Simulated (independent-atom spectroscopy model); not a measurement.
**X-ray fluorescence of ThB₄O₈**

Material: ThB₄O₈, density 5.945 g/cm³ (from a DFT-relaxed cell). Calculated with the Sherman equation for a thick sample under monochromatic light: primary fluorescence only, ideal detector. Only a fixed set of main lines is modelled (Kα, Kβ; from Sc Lℓ, Lη, Lα, Lβ1-4,6,15, Lγ1-3; from Gd Mα and Mβ, which are rough), and Siegbahn partners within 80 eV are merged at their weighted mean. Lines under 1 keV or 0.3 % are left out.

Conditions: 12 keV photons, incidence 30°, take-off 60° from the surface.

| energy (keV) | assignment | relative intensity | depth (μm) |
| --- | --- | --- | --- |
| 2.996 | Th Mα1,2 | 100.0 | 2.4 |
| 3.147 | Th Mβ | 73.3 | 2.7 |

The depth is the 1/e sampling depth of each line in this geometry.

No peak is listed for B, O: its lines are not excited, lie outside the range or fall under the cut.
